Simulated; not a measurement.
Notes on Ba3In2Br2O5

```
CELL_PARAMETERS angstrom
0.00000 4.29286 0.00000
4.29286 0.00000 0.00000
2.14643 2.14643 -13.04384
ATOMIC_POSITIONS crystal
Ba 0.50000 0.50000 0.00000
Ba 0.34480 0.34480 0.31040
Ba 0.65520 0.65520 0.68960
In 0.07940 0.07940 0.84120
In 0.92060 0.92060 0.15880
Br 0.20480 0.20480 0.59040
Br 0.79520 0.79520 0.40960
O 0.58960 0.08960 0.82080
O 0.08960 0.58960 0.82080
O 0.41040 0.91040 0.17920
O 0.91040 0.41040 0.17920
O 0.00000 0.00000 0.00000
```

Single point with LDA, no spin polarisation. Cutoff 420 eV, PAW datasets, 6×6×6 Γ-centred k mesh, methfessel-paxton filling (width 0.08 eV).

(1) Describe some of the short contacts.

(2) What is the band gap?

(3) Where is the largest force?

(4) What is the character of the valence top and the conduction bottom?

(5) How is the charge shared?

(6) What is the formation energy?

(7) What does the stress say?

Origin: a database entry at a rescaled volume.

Results:

(1) In–O at 2.07 Å: least valence density 0.62 e/Å³ and ELF 0.17 there. Ba–O at 2.75 Å: least valence density 0.22 e/Å³ and ELF 0.12 there, a closed-shell (ionic or weak) contact. Br–In at 3.27 Å: least valence density 0.12 e/Å³ and ELF 0.14 there, a closed-shell (ionic or weak) contact. These are pseudo-fields; inside the PAW spheres they differ from the all-electron ones.

(2) The gap is 1.27 eV, indirect (the least direct gap found is 1.83 eV).

(3) The largest is on Ba2 (and as large on other atoms): 0.52 eV/Å, components (0.00, 0.00, 0.52). It makes 51° with the line to a nearest neighbour, O10 at 2.75 Å.

(4) Within 0.7 eV of the edges, the states project mainly on O p (90 %) below the gap and on In s (48 %) and O s (17 %) above it.

(5) Bader charges in e: Ba +1.47 to +1.54, In +1.71, Br -0.72, O -1.29. In the mean In gives up most and O takes most.

(6) -2.37 eV an atom against the elements' usual phases (free molecules for gases, crystals otherwise, with no correction for O₂ or N₂), so it is bound against them; other compounds may still compete. Relaxing would lower it.

(7) The pressure is -5.4 GPa (compression positive), so with the atoms held at these fractions the cell would first shrink.

The run behind this (12 atoms in its input) took 3.1 min of wall time on one thread (processor not recorded). The program was a development build.
